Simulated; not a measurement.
SiH10O4F6: ¹⁷O NMR of the central transition

Cell: a computed structure from the Materials Project (it need not be an observed phase), atoms as given.

```cif
data_SiH10O4F6
_symmetry_space_group_name_H-M 'P2_1/c'
_symmetry_Int_Tables_number 14
_cell_length_a 5.9370
_cell_length_b 9.8008
_cell_length_c 6.4462
_cell_angle_alpha 90.000
_cell_angle_beta 104.469
_cell_angle_gamma 90.000
loop_
_atom_site_label
_atom_site_type_symbol
_atom_site_symmetry_multiplicity
_atom_site_Wyckoff_symbol
_atom_site_fract_x
_atom_site_fract_y
_atom_site_fract_z
Si Si 2 a 0.0000 0.5000 0.5000
H3 H 4 e 0.7870 0.6226 0.0865
H7 H 4 e 0.8281 0.6179 0.8497
H11 H 4 e 0.5671 0.6942 0.8716
H15 H 4 e 0.2566 0.7251 0.7627
H19 H 4 e 0.3899 0.8565 0.8703
O23 O 4 e 0.7091 0.6142 0.9322
O27 O 4 e 0.4039 0.7749 0.7862
F31 F 4 e 0.9364 0.6339 0.3283
F35 F 4 e 0.7162 0.4809 0.4885
F39 F 4 e 0.9717 0.3907 0.2869
```

One atom of each set is listed.

Computed with an electronic-structure code: DFT, r2SCAN, plane waves and PAW, scalar-relativistic, 500 eV cutoff, Γ-centred 4×3×4 k-points, Fermi–Dirac smearing 0.02 eV.

¹⁷O has I = 5/2 and Q = -25.58 mb (Pyykkö 2018); at 11.7 T its Larmor frequency is ν₀ = 67.6 MHz. Only the quadrupole interaction is simulated: positions count from each site's isotropic chemical shift, and J coupling is left out, as are shift anisotropy and dipolar coupling, which fast spinning averages.

Problem. What does the ¹⁷O spectrum (fast magic-angle spinning) show for each site?

Solution. 

```
site         first shell  C_Q (MHz)     η  P_Q (MHz)  δ_QIS (ppm)  breadth (kHz)
 O23  3 H at 0.99–1.15 Å       8.36  0.45       8.64        -98.1           15.4
 O27  3 H at 0.98–1.27 Å       8.12  0.67       8.70        -99.5           15.5
```

δ_QIS = −(ν_Q²/30ν₀²)[I(I+1) − 3/4](1 + η²/3) × 10⁶ ppm with ν_Q = 3|C_Q|/[2I(2I−1)]; it falls as 1/B₀² in ppm, and the breadth as 1/B₀ in kHz.

The broadest static pattern spans 49 kHz. The table holds for spinning faster than that; slower spinning leaves sidebands.


The run took 2.4 min of wall time (2.4 min of CPU time) and 1.7 GiB at its peak, on 1 thread of Intel Xeon Platinum 8259CL CPU @ 2.50GHz (Skylake/Cascade Lake) (x86_64; 32 cores open to the job, memory cap 2.5 GiB, no GPU), a shared host with a load of 0.4 a core.
